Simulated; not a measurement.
According to PBEsol in a plane-wave PAW code, BAs in the hexagonal phase (P6_222; B on 3d, As on 3c) relaxes to a = 3.429 Å, c = 7.403 Å. Against the elements it lies at 36 kJ/mol of atoms, with no fitted shifts.

It is gapped at this level: 0.31 eV (indirect). The valence maximum lies at Γ and the conduction minimum at M (3 equivalent valleys). The screened hybrid HSE06 puts the gap at 0.90 eV. Gap from PBEsol with spin–orbit coupling: 0.31 eV. Electrons at the band edge weigh 0.19, 0.32, 0.32 mₑ (principal values). The hole mass is 0.20, 0.41, 0.41 mₑ (principal values).

An equation-of-state fit gives a bulk modulus of 147 GPa. The relaxed-ion elastic constants in GPa are C11 = 335, C12 = 39.8, C13 = 65.6, C33 = 313, C44 = 169. The elastic constants imply a Debye temperature near 722 K. Perturbation theory gives ε∞ = 15.1 (xx = yy), 17.3 (zz). Letting the ions move raises it to ε0 = 15.4 (xx = yy), 17.3 (zz). Born charges are B -0.25, As +0.25 e. Without the LO–TO term the highest mode at Γ lies at 664 cm⁻¹.

The start of the workflow was typed in or built on a structure type; neither database checked (COD, Materials Project) lists it. It is not the phase usual at ambient conditions (space group No. 216). The cell was relaxed with PBEsol under the symmetry of its start; whether a distortion lowers the energy is not shown. Its formation energy is positive at this level, so the cell may be metastable or incomplete. The references are the lowest solids computed at this level, not always the standard phases. Scalar-relativistic: spin–orbit coupling is off unless named, which matters more the heavier the elements.

Potentials: the earlier of the program's two PAW sets. The files were generated under PBE; for other functionals the program regenerates the frozen cores, and for LDA and PBEsol the local potential too.
